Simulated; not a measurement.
Zr₂Si:
```
CELL_PARAMETERS angstrom
     -3.31223     3.31223     2.65741
      3.31223    -3.31223     2.65741
      3.31223     3.31223    -2.65741
ATOMIC_POSITIONS crystal
  Zr 0.65806 0.15806 0.81612
  Zr 0.34194 0.84194 0.18388
  Zr 0.15806 0.34194 0.50000
  Zr 0.84194 0.65806 0.50000
  Si 0.25000 0.25000 0.00000
  Si 0.75000 0.75000 0.00000
```

Relaxed with PBE. Special points in fractions of this cell's reciprocal vectors: Γ (0.000, 0.000, 0.000); X (0.000, 0.000, 0.500); M (-0.500, 0.500, 0.500); Z (0.411, 0.411, -0.411); Z0 (-0.411, 0.589, 0.411); P (0.250, 0.250, 0.250); N (0.000, 0.500, 0.000).

Task: List the band energies nearest the Fermi level at these points for plane-wave PAW PBE.

Result: In eV from the Fermi level; about four levels below and three above (degenerate sets whole), none deeper than 8.9 eV; points with the same levels are listed once.

```tsv
k	below	above
Γ	-1.09 -1.09 -0.96 -0.50	1.56 1.68 1.77
X	-1.23 -1.01 -0.55 -0.17	1.05 1.15 1.34
M	-1.99 -1.99 -1.48 -0.81 -0.42	0.20 0.25 0.32 0.32
Z	-1.60 -0.82 -0.28 -0.13	0.43 0.43 0.64
P	-0.69 -0.69 -0.56 -0.56	0.21 0.21 1.97 1.97
N	-0.68 -0.68 -0.53 -0.53	0.31 0.31 1.67 1.67
```

Space group I4/mcm. The workflow started from a Materials Project entry (that database holds measured and hypothetical structures alike); the Crystallography Open Database files this formula in space group No. 140, but the cells were not matched. Whether it is the stable phase at ambient conditions was not checked. The cell was relaxed with PBE under the symmetry of its start; whether a distortion lowers the energy is not shown. The run is not spin-polarised. Scalar-relativistic: spin–orbit coupling is off unless named, which matters more the heavier the elements.

Potentials: the earlier of the program's two PAW sets.
